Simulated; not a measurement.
SbPt (CsCl type, space group No. 221), PBEsol (plane waves, PAW), all energies at zero smearing, with the estimated change up to a 700 eV cutoff added, with one set of potentials and settings (totals compare only within such a set). Cell of 2 atoms (1 Pt, 1 Sb): -18793.699 eV.

```json
[
 {"element": "Pt", "reference phase": "Fm-3m, 1 atoms in the cell", "E (eV/atom)": "-12385.3838"},
 {"element": "Sb", "reference phase": "R-3m, 2 atoms in the cell", "E (eV/atom)": "-6408.1643"}
]
```

Formation energy per atom, worked out: (-18793.699 − 1×(-12385.3838) − 1×(-6408.1643))/2 = -0.075 eV/atom (-7 kJ per mol of atoms), at 0 K, without zero-point energy or fitted corrections.

Space group Pm-3m (CsCl type). The cell is a constructed one: a structure type filled with these elements; neither database checked (COD, Materials Project) lists it. COD files the formula under space group No. 194. Whether it is the stable phase at ambient conditions was not checked. The cell was relaxed with PBEsol under the symmetry of its start. At this level the phase is mechanically unstable. No spin polarisation was allowed. The references are the lowest solids computed at this level, not always the standard phases. Spin–orbit coupling is left out wherever it is not named.

Potentials: the earlier of the program's two PAW sets. The files were generated under PBE; for other functionals the program regenerates the frozen cores, and for LDA and PBEsol the local potential too.
